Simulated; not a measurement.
**Calculated with an electronic-structure code: MnSe, settings compared**

The input file (plane waves):

```yaml
crystal:
  lattice:
    - [1.982094, 3.433083, 0.0]
    - [-1.982094, 3.433083, 0.0]
    - [0.0, 0.0, 5.186159]
  atoms:
    - { symbol: Se, position: [0.3333, 0.3334, 0.25] }
    - { symbol: Se, position: [0.6666, 0.6667, 0.75] }
    - { symbol: Mn, position: [0.0, 0.0, 0.0] }
    - { symbol: Mn, position: [0.0, 0.0, 0.5] }
  symmetry: { tolerance: 0.0003 }
kpoints:
  mp_grid: { grid: [5, 5, 4], shift: [0, 0, 0] }
magnetization:
  spin_polarized: false
scf:
  occupations: { method: cold, width: 0.0787 }
hamiltonian:
  pseudopotentials: { kind: paw }
  xc: r2scan
basis:
  ecutwfc: 500
output:
  forces: true
  stress: true
  eigenvalues: true
```

Launch command:

```bash
dft run input.yaml --threads 1 --pin off --max-ram 2560MiB --backend cpu --events-out ev --progress --plain --runs-dir out
```

Origin of the cell: a known structure type with other elements, at an estimated volume, so it need not be a known compound.

Output of this run (shortened):

```
SCF iter   1: F=—  HF=-18762.709537 eV  Δρ=2.96e-2  dr2=3.19e-1  dr2_τ=9.97e-2
SCF iter   2: F=—  HF=-18762.973718 eV  S|Δr|=    0.00e0  Δρ=1.06e-2  dr2=2.56e-2  dr2_τ=1.81e-3  defer=28
SCF iter   3: F=—  HF=-18762.987659 eV  S|Δr|=    0.00e0  Δρ=8.82e-3  dr2=3.96e-2  dr2_τ=4.63e-4  defer=28
SCF iter   4: F=—  HF=-18762.983339 eV  S|Δr|=    0.00e0  Δρ=1.62e-3  dr2=9.23e-4  dr2_τ=2.92e-5  defer=28
SCF iter   5: F=—  HF=-18762.983521 eV  S|Δr|=    0.00e0  Δρ=7.23e-4  dr2=1.75e-4  dr2_τ=5.25e-6  defer=28
SCF iter   6: F=—  HF=-18762.983505 eV  S|Δr|=    0.00e0  Δρ=2.11e-4  dr2=2.00e-5  dr2_τ=5.14e-7  defer=28
SCF iter   7: F=—  HF=-18762.983509 eV  S|Δr|=    0.00e0  Δρ=6.32e-5  dr2=2.84e-6  dr2_τ=5.83e-8  defer=28
SCF iter   8: F=—  HF=-18762.983510 eV  S|Δr|=    0.00e0  Δρ=2.17e-5  dr2=2.44e-7  dr2_τ=5.27e-9  defer=28
SCF iter   9: F=-18762.983510 eV  HF=-18762.983510 eV  S|Δr|=    0.00e0  Δρ=8.08e-6  dr2=5.83e-8  dr2_τ=1.10e-9
SCF 1 converged in 9 iterations: F = -18762.983510 eV  dr2 = 5.83e-8
SCF converged after 9 iterations
Stability not checked: this state was not tested for a lower state beside it, because cold or Methfessel-Paxton smearing, or corrected tetrahedra, fill the levels in a way that the test cannot read (fill_not_monotonic; […]
Free energy (F): -18762.983510 eV
Harris-Foulkes:  -18762.983510 eV  (|F-HF|=5.74e-8)
Internal energy: -18762.977382 eV  (E = F + TS)
E sigma→0 (E₀):  -18762.981467 eV
Entropy (-TS):   -0.006128 eV (-1.532 meV/atom)
Fermi energy:    12.339069 eV
--- Per-component energies (eV) ---
  E_band       = -1254.685422
  E_kinetic    = 847.243944
  E_local      = -8423.513818  (includes V_loc(G=0)·N_el)
  E_nonlocal   = -697.514542
  E_hartree    = 3871.122008
  E_xc         = -412.782077
  E_vxc        = -529.041771  (∫ρ·V_xc dr)
  E_paw        = -6476.205931  (= ΣΔE_a)
  E_vpaw       = -225.646688  (= ΣTr[D̂ρ^β])
  E_aug_tail   = -0.000411  (compensation charges beyond the density's cutoff)
  E_vtau       = 31.554473  (kinetic-family band-sum trace: ∫τ·v_τ [+ j·A + Jᵃ·Aᵃ] dr)
  E_ewald      = -7467.230927
  E_core_change = -4.095627  (= ΣΔE_core)
  E_smearing   = -0.006128  (= −TS)
  Σ components = -18762.983510   (vs F -18762.983510, Δ=0.00e0)
--- Forces (eV/Å), atoms counted from 1 ---
  atom   1  Se    -0.000000     0.000000     0.000000
  atom   2  Se     0.000000    -0.000000    -0.000000
  atom   3  Mn     0.000000    -0.000000     0.000000
  atom   4  Mn     0.000000     0.000000    -0.000000
  max |Σ_I F_I| component: 5.78e-19 eV/Å
--- Stress (GPa, compression-positive) ---
      -16.509712      -0.000000      -0.000000
        0.000000     -16.509712      -0.000000
       -0.000000      -0.000000     -17.187714
  P = ⅓ Tr σ = -16.7357 GPa (-167.357 kbar)
```

The same input was run again with these changes:

1. `scf.occupations.width` 0.0787 → default; `scf.occupations.method` cold → tetrahedron_uncorrected; `hamiltonian.hubbard` default → { sites: [{ species: Mn, l: d, u_eff: 4.0 }], double_counting: fll }
2. `crystal.symmetry` { tolerance: 0.0003 } → { detect: false }; `scf.lower_state_search` default → standard
3. `accuracy` default → low
4. `basis.ecutrho_ratio` default → 6; `hamiltonian.hubbard` default → { sites: [{ species: Mn, l: d, u_eff: 6.0 }], double_counting: fll }

```
 run        end  SCF iterations  P (GPa)  max force component (eV/Å)  moment (μB)  ΔE(σ→0) (meV/atom)
base  converged               9   -16.74                       0.000            –                   0
   1  converged              13    -7.07                       0.000            –                   –
   2  converged               9   -16.74                       0.001            –                0.00
   3  converged               9   -16.74                       0.000            –                0.00
   4  converged              14    -3.32                       0.000            –                   –
```

Energies are compared only where functional, datasets, charge and starting cell are the same.

Caveats of the base run: no spin polarisation, so a magnetic state may lie lower; the k mesh is coarse if the cell is a metal.

The base run ran for 8.1 s on 1 thread of Intel(R) Xeon(R) Platinum 8488C (Sapphire Rapids), on a shared host, peak memory 0.59 GiB, from the program's own first density.
